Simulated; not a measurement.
Two-dimensional Hf₂CF₂, first-principles data

Hf2CF2:
```yaml
crystal:
  lattice:
    - [3.25067, 0.00000, 0.00000]
    - [-1.62533, 2.81516, 0.00000]
    - [0.00000, 0.00000, 36.00000]
  atoms:
    - { symbol: F, position: [0.33333, 0.66667, 0.42977] }
    - { symbol: Hf, position: [0.66667, 0.33333, 0.46678] }
    - { symbol: C, position: [0.00000, 0.00000, 0.50000] }
    - { symbol: Hf, position: [0.33333, 0.66667, 0.53322] }
    - { symbol: F, position: [0.66667, 0.33333, 0.57023] }
```
Free-standing layer in the xy plane with vacuum along z and no interaction between images.

Method: plane-wave PAW r²SCAN+D4. Lattice and atoms are relaxed at this level; other levels are named.

Structure:

* **In-plane lattice**: a = 3.251 Å
* **Distance between the outermost nuclei**: 5.06 Å

Electronic structure:

Electronic character: metallic
Work function: 3.45 eV
Gap with spin–orbit coupling: none

Charges:

* **Bader charges**: F -0.82, Hf +1.99, C -2.33 e

Space group P-3m1 (M2XT2 MXene (fcc sites)-type). The layer was typed in or built on a layer type; whether it exists free-standing was not checked. The r²SCAN+D4 relaxation kept the symmetry of its start; whether a distortion lowers the energy is not shown. No spin polarisation was allowed. Scalar-relativistic: spin–orbit coupling is off unless named, which matters more the heavier the elements.

Potentials: the later of the program's two PAW sets.
